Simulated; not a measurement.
**Ti₄Si₃Ge: course of a relaxation**

Level of theory: DFT PBEsol, scalar-relativistic, plane waves, PAW. (420 eV cutoff, 6×6×6 k-mesh, Gaussian smearing of 0.10 eV, no spin polarisation)

What was changed: 2 of 8 Si sites taken by Ge, cell and atoms relaxed.

Command:

```bash
dft run input.yaml --threads 2 --pin off --max-ram 5120MiB --backend cpu --events-out ev --progress --plain --runs-dir out
```

Input:

```yaml
crystal:
  lattice:
    - [0.0, 3.6485659042, -4.9908266322]
    - [0.0, 3.6485659042, 4.9908266322]
    - [6.4912204827, 0.0, 0.0]
  atoms:
    - { symbol: Ti, position: [0.9404675446, 0.3095324554, 0.6766034465] }
    - { symbol: Ti, position: [0.4404675446, 0.8095324554, 0.6766034465] }
    - { symbol: Ti, position: [0.0595324554, 0.6904675446, 0.3233965535] }
    - { symbol: Ti, position: [0.5595324554, 0.1904675446, 0.3233965535] }
    - { symbol: Ti, position: [0.9404675446, 0.8095324554, 0.8233965535] }
    - { symbol: Ti, position: [0.4404675446, 0.3095324554, 0.8233965535] }
    - { symbol: Ti, position: [0.0595324554, 0.1904675446, 0.1766034465] }
    - { symbol: Ti, position: [0.5595324554, 0.6904675446, 0.1766034465] }
    - { symbol: Si, position: [0.6999876365, 0.5500123635, 0.5454008979] }
    - { symbol: Si, position: [0.1999876365, 0.0500123635, 0.5454008979] }
    - { symbol: Si, position: [0.3000123635, 0.4499876365, 0.4545991021] }
    - { symbol: Si, position: [0.8000123635, 0.9499876365, 0.4545991021] }
    - { symbol: Ge, position: [0.1999876365, 0.5500123635, 0.9545991021] }
    - { symbol: Si, position: [0.6999876365, 0.0500123635, 0.9545991021] }
    - { symbol: Si, position: [0.8000123635, 0.4499876365, 0.0454008979] }
    - { symbol: Ge, position: [0.3000123635, 0.9499876365, 0.0454008979] }
basis:
  ecutwfc: 420
kpoints:
  mp_grid: { grid: [6, 6, 6] }
hamiltonian:
  xc: pbesol
scf:
  occupations: { method: gaussian, width: 0.1 }
output:
  forces: true
  stress: true
  eigenvalues: true
relax:
  adjacent_minimum: "off"
  f_tol: 0.015
  max_steps: 60
  cell: { stress_tol: 0.15 }
```

F is the free energy. Steps run on the plane waves of an earlier cell, but the last one, and at times one on the way, on a freshly chosen basis, so a repeated geometry can differ a little in energy.

Steps:

| step | F − F(1) (eV) | largest force component (eV/Å) | V (Å³/atom) | P (GPa) |
| --- | --- | --- | --- | --- |
| 1 | 0.0000 | 0.499 | 14.775 | -0.01 |
| 2 | -0.1023 | 0.175 | 14.778 | -0.04 |
| 3 | -0.1115 | 0.065 | 14.773 | 0.00 |
| 4 | -0.1123 | 0.012 | 14.771 | 0.01 |
| 5 | -0.1123 | 0.012 | 14.771 | 0.01 |

Relaxed structure:

```yaml
crystal:
  lattice:
    - [-0.00378, 3.64732, -4.98915]
    - [0.00320, 3.64649, 4.98854]
    - [6.49474, -0.00051, 0.00454]
  atoms:
    - { symbol: Ti, position: [0.93603, 0.30854, 0.67185] }
    - { symbol: Ti, position: [0.44209, 0.81309, 0.67214] }
    - { symbol: Ti, position: [0.05791, 0.68691, 0.32786] }
    - { symbol: Ti, position: [0.56397, 0.19146, 0.32815] }
    - { symbol: Ti, position: [0.93612, 0.80865, 0.82150] }
    - { symbol: Ti, position: [0.44638, 0.30905, 0.81693] }
    - { symbol: Ti, position: [0.05362, 0.19095, 0.18307] }
    - { symbol: Ti, position: [0.56388, 0.69135, 0.17850] }
    - { symbol: Si, position: [0.69786, 0.55321, 0.54323] }
    - { symbol: Si, position: [0.19718, 0.05183, 0.54434] }
    - { symbol: Si, position: [0.30282, 0.44817, 0.45566] }
    - { symbol: Si, position: [0.80214, 0.94679, 0.45677] }
    - { symbol: Ge, position: [0.20225, 0.54380, 0.95137] }
    - { symbol: Si, position: [0.70208, 0.05201, 0.95459] }
    - { symbol: Si, position: [0.79792, 0.44799, 0.04541] }
    - { symbol: Ge, position: [0.29775, 0.95620, 0.04863] }
```

The structure is triclinic, space group P-1 (No. 2). The conventional cell has a = 6.179 Å, b = 6.180 Å, c = 6.495 Å, α = 89.93°, β = 89.94°, γ = 72.33°. Ti (site symmetry 1) has 6 Si at 2.55 to 2.80 Å and 1 Ge at 2.58 Å as nearest neighbours. Around Ti (site symmetry 1) lie 5 Si at 2.55 to 2.71 Å and 2 Ge at 2.60 to 2.84 Å. Ti (site symmetry 1) has 5 Si at 2.54 to 2.73 Å and 2 Ge at 2.60 to 2.78 Å as nearest neighbours. Ti (site symmetry 1) is surrounded by 5 Si at 2.54 to 2.74 Å and 2 Ge at 2.55 to 2.58 Å. Si (site symmetry 1) is surrounded by 2 Si at 2.39 to 2.40 Å and 7 Ti at 2.54 to 2.73 Å. Si (site symmetry 1) has 2 Si at 2.40 Å and 7 Ti at 2.55 to 2.74 Å as nearest neighbours. Ge (site symmetry 1) is surrounded by 1 Si at 2.46 Å and 1 Ge at 2.52 Å and 7 Ti at 2.55 to 2.84 Å. 

The run converged. The run took 6.1 min on 2 threads of Arm Neoverse V2 (shared host), peak memory 1.8 GiB.